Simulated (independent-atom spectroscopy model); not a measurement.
CsHgCl₃: electron backscattering and penetration

Material: CsHgCl₃, density 4.537 g/cm³ (from a cell in the Crystallography Open Database). Monte Carlo simulation with 6000 electron tracks, free-atom Dirac elastic cross sections and the Joy-Luo stopping power; no straggling, secondaries or channelling.

Beam tilt 0° from the normal.

```tsv
beam (keV)	backscatter coefficient	mean exit energy / beam energy	depth holding 99 % of tracks (nm)	median deposition depth (nm)	radius holding 90 % of exits (nm)
3	0.36	0.72	120	36	58
15	0.39	0.74	1400	400	700
20	0.40	0.74	2100	630	1100
```

Run: 1.3 s of CPU time on 1 thread of Intel(R) Xeon(R) Processor @ 2.60GHz (shared host), peak memory 0.87 GiB.
